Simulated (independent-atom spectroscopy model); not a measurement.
**X-ray reflectivity of Cu / Au / TiSi₂ / InSb / Si**

Calculated: specular X-ray reflectivity by Parratt recursion with Névot-Croce roughness and Henke factors; no beam divergence or background; θ is the grazing angle of incidence, not 2θ. Photon energy 8047.8 eV; layers from the top.

```csv
layer,density (g/cm³),thickness (nm),roughness of its top (nm)
Cu,8.47,41.2,0.6
Au,19.03,2.92,0.37
TiSi₂,3.92,10.8,0.18
InSb,5.08,3.88,0.96
Si,2.33,substrate,0.84
```

(θ (°), log₁₀ R): (0.070, 0.00), (0.090, 0.00), (0.110, -0.01), (0.130, -0.01), (0.150, -0.01), (0.170, -0.01), (0.190, -0.01), (0.210, -0.01), (0.230, -0.01), (0.250, -0.02), (0.270, -0.02), (0.290, -0.02), (0.310, -0.03), (0.330, -0.03), (0.350, -0.04), (0.370, -0.06), (0.390, -0.16), (0.410, -0.36), (0.430, -0.81), (0.450, -0.55), (0.470, -0.53), (0.490, -1.69), (0.510, -0.70), (0.530, -0.71), (0.550, -1.43), (0.570, -1.26), (0.590, -0.87), (0.610, -0.99), (0.630, -1.55), (0.650, -1.29), (0.670, -0.99), (0.690, -1.10), (0.710, -1.57), (0.730, -1.52), (0.750, -1.24), (0.770, -1.29), (0.790, -1.67), (0.810, -1.96), (0.830, -1.60), (0.850, -1.47), (0.870, -1.63), (0.890, -2.03), (0.910, -1.96), (0.930, -1.68), (0.950, -1.67), (0.970, -1.95), (0.990, -2.30), (1.010, -2.07), (1.030, -1.91), (1.050, -2.02)

The reflectivity stays below one half from 0.41° on. Away from its ends the grid shows 8 minima deeper than 0.02 in log₁₀ R, and log₁₀ R is -2.0 at 1.05°. Above the critical angle this step would barely resolve the fastest fringes.
